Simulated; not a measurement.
Task: Each is relaxed and computed with r²SCAN (plane waves, PAW). Which is the only metal?
(A) NiO, nearly rock salt
(B) LaSi2Ni2, I4/mmm (La on 2a, Si on 4e, Ni on 4d)
(C) NiS2, P2_1/c (Ni on 2a, S on 4e)
(D) La2O3, La2O3 or Ni2Al3 type

Result: B, LaSi2Ni2, I4/mmm (La on 2a, Si on 4e, Ni on 4d). LaSi2Ni2: metal; NiO: gap 2.39 eV (indirect); NiS2: gap 0.33 eV (indirect); La2O3: gap 4.23 eV (indirect). Spin orders computed, not proven ground states: NiO, nearly rock salt antiferromagnetic. Standing as an ambient phase not checked: LaSi2Ni2, I4/mmm (La on 2a, Si on 4e, Ni on 4d); NiS2, P2_1/c (Ni on 2a, S on 4e). Weakly bound layers, chains or molecules computed without a dispersion correction, so cells and soft constants are ill determined: NiS2, P2_1/c (Ni on 2a, S on 4e). All cells were relaxed under the symmetry of their starts (and spin orders); stability against distortions was not tested throughout. Cells of antiferromagnets are given as chemical subcells. Rows with no word on spin ran without spin polarisation. No Hubbard U is applied. Scalar-relativistic: spin–orbit coupling is off unless named, which matters more the heavier the elements.

Potentials: the earlier of the program's two PAW sets. The files were generated under PBE; for other functionals the program regenerates the frozen cores, and for LDA and PBEsol the local potential too.
